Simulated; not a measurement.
**What DFT gives for Ca2CuBr2O2**

```
Cu O Ca Br
1.0
     0.06521    3.62772    0.04761
     3.77805    0.06521   -0.04041
     2.01164    1.74040   -8.81397
Cu O Ca Br
1 2 2 2
Direct
  0.01573 0.97108 0.00491
  0.47446 0.01356 0.99620
  0.99390 0.53915 0.99032
  0.40990 0.39240 0.18799
  0.56353 0.60019 0.81693
  0.14902 0.16448 0.65958
  0.83100 0.81703 0.32710
```

Single point with PBE, collinear spin. Cutoff 420 eV, PAW datasets, 5×5×2 (shifted by 0.5, 0, 0 steps) k mesh, fermi-dirac filling (width 0.1 eV).

The state carries no moments; the state need not be the lowest.

Question: What do density and ELF say about some of the short contacts?

Answer: Cu–O at 1.66 Å: least valence density 1.35 e/Å³ and ELF 0.36 there. Ca–O at 2.35 Å: least valence density 0.28 e/Å³ and ELF 0.10 there. Ca–Br at 2.81 Å: least valence density 0.20 e/Å³ and ELF 0.11 there. Both are smooth PAW fields, read partly inside the augmentation spheres.

Question: Metal or insulator?

Answer: It is a metal, with about 1.2 states/eV a cell as the mean within 0.25 eV of the Fermi level, mostly Cu d (49 %) and O p (38 %).

Question: Is the cell too large or too small?

Answer: The pressure is 14.5 GPa (compression positive), so with the atoms held at these fractions the cell would first expand; the forces are large, so a full relaxation may end otherwise. The principal stresses 4.4, 17.4, 21.7 GPa differ, so its shape would change too.

Question: Which atom feels the largest force, and which way?

Answer: The largest is on Cu1: 7.33 eV/Å, components (5.27, -5.08, -0.26). It makes 128° with the line to a nearest neighbour, O2 at 1.66 Å.

Question: Is it stable against the elements?

Answer: -1.66 eV an atom against the elements' usual phases (free molecules for gases, crystals otherwise, with no correction for O₂ or N₂), so it is bound against them; other compounds may still compete. Relaxing would lower it.

Origin: a strained cell with displaced atoms, so it need not be a known compound. Caveats: the input typed no starting moments; an odd electron count with no moments left, so an order that this cell can't hold may lie lower; the k mesh is coarse if the cell is a metal; atoms or cell far from equilibrium.

Cost: the run behind this (7 atoms in its input) took 16 s of wall time on one thread (processor not recorded). The program was a development build.
